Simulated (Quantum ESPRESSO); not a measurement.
```xyz
9
Lattice="6.0701 0.0000 0.0000 -3.0350 5.2568 0.0000 0.0000 0.0000 4.7682" Properties=species:S:1:pos:R:3 pbc="T T T"
Rb     0.0000     3.5045     3.3492
Rb     3.0350     1.7523     1.4190
Hf     0.0000     0.0000     0.0000
F      4.6279     0.8326     3.6733
F     -1.5929     4.4242     1.0949
F      3.0350     3.5916     3.6733
F      0.0000     1.6653     1.0949
F      1.4421     0.8326     3.6733
F      1.5929     4.4242     1.0949
```
The cell was made here from a computed Materials Project entry: Rb1 and its equivalents moved by 0.04 Å along (0.00, 0.00, 1.00), space group kept. The parent is Rb2HfF6 in P-3m1; whether this form has been observed was not checked. Stability against distortions was not tested. The run has no spin polarisation.

A lattice sum over point charges, one formal value an element (Rb +1, Hf +4, F -1), with no Sternheimer factor, costs far less than a self-consistent run. Taken along the main axis of each site's self-consistent tensor, it gives:

| site | V along that axis, point charges (a.u.) |
|---|---|
| Rb (atoms 1, 2) | -0.008 |
| Hf (atom 3) | 0.005 |
| F (atoms 4, 5, 6, 7, 8, 9) | 0.129 |

### Question
How do the values of the PAW reconstruction of the field gradient on a scalar-relativistic PBE ground state (a modified build of Quantum ESPRESSO, JTH datasets) compare?

### Answer
| site | Vzz, PAW (a.u.) | PAW over point charges |
|---|---|---|
| Rb | -0.123 | 16 |
| Hf | 0.989 | 190 |
| F | 0.245 | 1.9 |
  Cores are frozen. Against all-electron runs on small test molecules, this scheme's |Vzz| missed by −6 to +4 % (−29 % in KF) on F. Rb, Hf had no test against all-electron runs. Spin–orbit coupling is left out, a limit on Hf.
